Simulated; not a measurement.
Molecular dynamics on a 2×2×3 supercell (24 atoms) of BeS (CsCl type), relaxed with r2SCAN. Forces come from PBEsol in a plane-wave code: a Nosé-Hoover thermostat at fixed volume, 100 K, steps of 2 fs. Classical nuclei, no spin polarisation; a few dozen steps show the first response, not equilibrium. The structure comes from a prototype and may be hypothetical.

```yaml
crystal:
  lattice:
    - [5.8827700809, 0.0, 0.0]
    - [0.0, 5.8827700809, 0.0]
    - [0.0, 0.0, 8.8241551214]
  atoms:
    - { symbol: Be, position: [0.0, 0.0, 0.0] }
    - { symbol: S, position: [0.25, 0.25, 0.1666666667] }
    - { symbol: Be, position: [0.0, 0.0, 0.3333333333] }
    - { symbol: S, position: [0.25, 0.25, 0.5] }
    - { symbol: Be, position: [0.0, 0.0, 0.6666666667] }
    - { symbol: S, position: [0.25, 0.25, 0.8333333333] }
    - { symbol: Be, position: [0.0, 0.5, 0.0] }
    - { symbol: S, position: [0.25, 0.75, 0.1666666667] }
    - { symbol: Be, position: [0.0, 0.5, 0.3333333333] }
    - { symbol: S, position: [0.25, 0.75, 0.5] }
    - { symbol: Be, position: [0.0, 0.5, 0.6666666667] }
    - { symbol: S, position: [0.25, 0.75, 0.8333333333] }
    - { symbol: Be, position: [0.5, 0.0, 0.0] }
    - { symbol: S, position: [0.75, 0.25, 0.1666666667] }
    - { symbol: Be, position: [0.5, 0.0, 0.3333333333] }
    - { symbol: S, position: [0.75, 0.25, 0.5] }
    - { symbol: Be, position: [0.5, 0.0, 0.6666666667] }
    - { symbol: S, position: [0.75, 0.25, 0.8333333333] }
    - { symbol: Be, position: [0.5, 0.5, 0.0] }
    - { symbol: S, position: [0.75, 0.75, 0.1666666667] }
    - { symbol: Be, position: [0.5, 0.5, 0.3333333333] }
    - { symbol: S, position: [0.75, 0.75, 0.5] }
    - { symbol: Be, position: [0.5, 0.5, 0.6666666667] }
    - { symbol: S, position: [0.75, 0.75, 0.8333333333] }
kpoints:
  mp_grid: { grid: [2, 2, 2] }
hamiltonian:
  xc: pbesol
scf:
  occupations: { method: fermi_dirac, width: 0.02 }
md:
  ensemble: nvt_nose_hoover
  temperature: 100
  timestep: 2.0
  n_steps: 30
  initial_velocities: maxwell_boltzmann
  seed: 1299
```

Command: `dft run input.yaml --threads 4 --pin off --max-ram 3686MiB --backend cpu --events-out ev --progress --plain --runs-dir out`. Wall time 62 s on 4 threads of Arm Neoverse V1, with other jobs on the host, load about 1.0 per core; peak host memory 0.95 GiB.

```
step  t (fs)  T (K)  free energy F from step 0 (meV/atom)  kinetic energy (meV/atom)  largest force (eV/Å)
   0       0    100                                   0.0                       12.4                  0.00
   1       2    101                                  -0.1                       12.5                  0.20
   2       4    104                                  -0.5                       12.9                  0.38
   3       6    109                                  -1.2                       13.6                  0.54
   4       8    117                                  -2.2                       14.5                  0.69
   5      10    129                                  -3.6                       15.9                  0.82
   6      12    144                                  -5.4                       17.8                  0.92
   7      14    163                                  -7.9                       20.2                  1.03
   8      16    188                                 -11.0                       23.3                  1.13
   9      18    220                                 -14.9                       27.2                  1.24
  10      20    259                                 -19.9                       32.1                  1.36
  11      22    307                                 -26.0                       38.1                  1.48
  12      24    365                                 -33.4                       45.2                  1.64
  13      26    434                                 -42.3                       53.7                  1.83
  14      28    513                                 -52.8                       63.6                  2.02
  15      30    602                                 -64.8                       74.6                  2.16
  16      32    699                                 -78.2                       86.5                  2.27
  17      34    800                                 -92.9                       99.0                  2.35
  18      36    903                                -108.6                      111.8                  2.40
  19      38   1007                                -125.5                      124.7                  2.42
  20      40   1109                                -143.4                      137.4                  2.38
  21      42   1204                                -161.5                      149.2                  2.29
  22      44   1292                                -179.8                      160.0                  2.17
  23      46   1373                                -198.1                      170.1                  2.01
  24      48   1453                                -216.9                      179.9                  2.23
  25      50   1536                                -236.7                      190.3                  2.59
  26      52   1628                                -258.1                      201.7                  2.94
  27      54   1729                                -281.2                      214.2                  3.25
  28      56   1837                                -306.2                      227.6                  3.51
  29      58   1949                                -332.8                      241.4                  3.72
  30      60   2058                                -360.8                      254.9                  3.84
```

The temperature goes from 100 K to 2058 K in 60 fs. The free energy ends below that of the starting lattice, which is therefore no minimum: the cell is distorting and heats up. By the last step the atoms have moved 0.50 Å in the root mean square, the drift of the whole cell taken out, 0.77 Å at most.

Positions (Å) and forces (eV/Å) at step 30:
```
Be  -0.236  -0.175  -0.692     0.152  -0.199   0.063
S    1.320   1.682   1.646    -3.230   1.631  -1.282
Be   0.486   0.067   2.961    -0.492   0.555  -0.487
S    1.554   1.440   4.282     0.420  -0.584   0.491
Be  -0.471  -0.477   5.362     0.659   0.096  -0.724
S    1.778   1.384   7.824     1.216  -0.555  -0.286
Be  -0.229   2.796   0.114     1.199   0.633   2.093
S    1.528   4.623   1.744     0.782   1.129  -0.473
Be   0.342   2.976   3.224    -0.684  -0.417   0.033
S    1.315   4.326   4.558    -1.431   0.201   1.065
Be  -0.721   2.951   5.944     0.133  -1.058   0.458
S    1.609   4.526   7.345     0.323   0.230   1.263
Be   2.652  -0.141   0.203    -0.201  -0.862  -0.243
S    4.285   1.410   1.619    -1.740  -0.968   1.993
Be   2.664  -0.110   2.997     1.605   0.412   0.342
S    4.415   1.305   5.002    -0.219   0.315  -1.105
Be   3.042  -0.279   5.941    -0.693   0.520   0.615
S    4.746   1.775   7.678     1.067  -0.898  -1.203
Be   3.309   2.472   0.042    -0.159   0.112   0.326
S    4.367   4.354   0.811     0.484   0.023  -0.255
Be   2.441   2.913   2.572     1.577   0.142   0.025
S    4.299   4.364   3.957    -0.840  -0.622  -1.948
Be   2.727   3.067   5.227     0.536  -0.621  -0.001
S    4.543   4.555   6.872    -0.463   0.785  -0.760
```
